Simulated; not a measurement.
Ba2SO (ordering on rocksalt): G0W0 against its settings

Ba2SO as one 4-atom ordering (R-3m) on the rocksalt lattice, relaxed with r2SCAN; one-shot G0W0 without spin-orbit coupling. Note: simulated data, non-magnetic, for a generated structure that need not be the stable one.

```cif
data_structure
_symmetry_space_group_name_H-M 'R-3m:H'
_symmetry_Int_Tables_number 166
_cell_length_a 4.2057
_cell_length_b 4.2057
_cell_length_c 20.8492
_cell_angle_alpha 90.000
_cell_angle_beta 90.000
_cell_angle_gamma 120.000
_cell_volume 319.38
loop_
_atom_site_label
_atom_site_type_symbol
_atom_site_symmetry_multiplicity
_atom_site_Wyckoff_symbol
_atom_site_fract_x
_atom_site_fract_y
_atom_site_fract_z
_atom_site_occupancy
O1 O 3 a 0.00000 0.00000 0.00000 1
S1 S 3 b 0.33333 0.66667 0.16667 1
Ba1 Ba 6 c 0.00000 0.00000 0.26117 1
```

Gaps are read over the mesh points alone. G0W0 here is at a finite number of bands, screening cutoff and k mesh, not at the basis limit.
```csv
start,potentials,frequency model,mesh,empty bands,screening cutoff (eV),Kohn-Sham gap (eV),G0W0 gap (eV),rough cost
PBE,PAW,contour deformation,4×4×4,172,80,2.08,3.12,4 core-minutes
PBE,PAW,contour deformation,4×4×4,400,140,2.08,3.25,16 core-minutes
HSE06,PAW,contour deformation,4×4×4,400,140,3.07,3.79,30 core-minutes
LDA,PAW,contour deformation,4×4×4,400,140,1.89,3.26,18 core-minutes
r2SCAN,PAW,contour deformation,4×4×4,400,140,2.42,3.46,20 core-minutes
```

The quasiparticle gap on this mesh is 3.25 eV (Γ to F), against 2.08 eV from PBE: +1.17 eV. Renormalisation factors Z lie between 0.70 and 0.81.

Raising bands and cutoff together moves the gap by +0.13 eV (80 to 140 eV); the last step is still large, so the basis limit isn't reached. Starting from HSE06 (3.07 eV against PBE's 2.08 eV) gives 3.79 eV, +0.54 eV from G0W0@PBE at the same screening cutoff. Starting from LDA (1.89 eV against PBE's 2.08 eV) gives 3.26 eV, +0.01 eV from G0W0@PBE at the same screening cutoff. Starting from r2SCAN (2.42 eV against PBE's 2.08 eV) gives 3.46 eV, +0.21 eV from G0W0@PBE at the same screening cutoff. r2SCAN runs take a wave cutoff of 500 eV.

Hardware used for the timed runs behind this: 2 threads of Arm Neoverse V1. The hosts were shared, and the program was a development build.
